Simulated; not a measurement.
## ThSi₂Pt₂, a database entry at a rescaled volume

```
Si Pt Th
1.0
     0.00000    4.30005    0.00000
     4.30005    0.00000    0.00000
     2.15002    2.15002   -4.94388
Si Pt Th
2 2 1
Direct
  0.37500 0.37500 0.25000
  0.62500 0.62500 0.75000
  0.75000 0.25000 0.50000
  0.25000 0.75000 0.50000
  0.00000 0.00000 0.00000
```

Single point with r2SCAN, no spin polarisation. Cutoff 500 eV, PAW datasets, 9×9×9 Γ-centred k mesh, fermi-dirac filling (width 0.1 eV).

Task: Which atom feels the largest force, and which way?

Result: The largest is on Si1 (and as large on other atoms): 0.50 eV/Å, components (0.00, 0.00, 0.50). It makes 0° with the line to a nearest neighbour, Si2 at 2.47 Å, pointing towards it.

Task: What happens at the Fermi level?

Result: It is a metal, with about 2.4 states/eV a cell as the mean within 0.25 eV of the Fermi level, mostly Pt d (30 %), Th d (23 %) and Si p (23 %).

Task: Is the cell too large or too small?

Result: The pressure is -1.9 GPa (compression positive), so with the atoms held at these fractions the cell would first shrink.

Task: How is the charge shared?

Result: Bader charges in e: Th +1.96, Si +0.35, Pt -1.33. In the mean Th gives up most and Pt takes most.

Task: Is it stable against the elements?

Result: -1.07 eV an atom against the elements' usual phases (free molecules for gases, crystals otherwise, with no correction for O₂ or N₂), so it is bound against them; other compounds may still compete. Relaxing would lower it.

Origin: a database entry at a rescaled volume.

It took 100 s on 1 thread of Arm Neoverse V1, with other jobs on the host, peak memory 0.74 GiB, starting from a saved density. The time holds forces, stress, Bader, DOS, bands, ELF.
